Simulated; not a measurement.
K2Se (anti-fluorite, Fm-3m) at seven volumes, PBEsol in a plane-wave PAW code, scaled uniformly. One row is withheld.

| V (Å³/atom) | P (GPa) | gap on the k-mesh (eV) |
|---|---|---|
| 33.435 | 2.02 | 2.31 |
| 34.538 | ? | ? |
| 35.640 | 0.57 | 2.17 |
| 36.742 | 0.00 | 2.11 |
| 37.844 | -0.48 | 2.05 |
| 38.947 | -0.89 | 1.99 |
| 40.049 | -1.24 | 1.94 |

Task: Fit the shown pressures and predict the withheld one.

Result: Third-order Birch–Murnaghan: P = (3/2)B₀(x^(7/2) − x^(5/2))[1 + (3/4)(B′ − 4)(x − 1)] with x = (V₀/V)^(2/3). Least squares on the six rows gives V₀ = 36.746 Å³/atom, B₀ = 17.39 GPa, B′ = 4.38. At V = 34.538, x = 1.0422 and P = 1.23 GPa. The run itself gave 1.23 GPa.

Task: Do the same for the gap.

Result: A parabola in y = ln(V/V₀) gives E_g = 2.11 + (-2.0)y + (1)y² eV; at y = -0.0620 that is 2.24 eV. The run gave 2.24 eV.

The workflow started from a Materials Project entry (that database holds measured and hypothetical structures alike); the Crystallography Open Database files this formula in space group No. 225, but the cells were not matched. Whether it is the stable phase at ambient conditions was not checked. Symmetry was held in the PBEsol relaxation; its stability against distortions is not shown here. Spin–orbit coupling is left out wherever it is not named.

Potentials: the later of the program's two PAW sets.
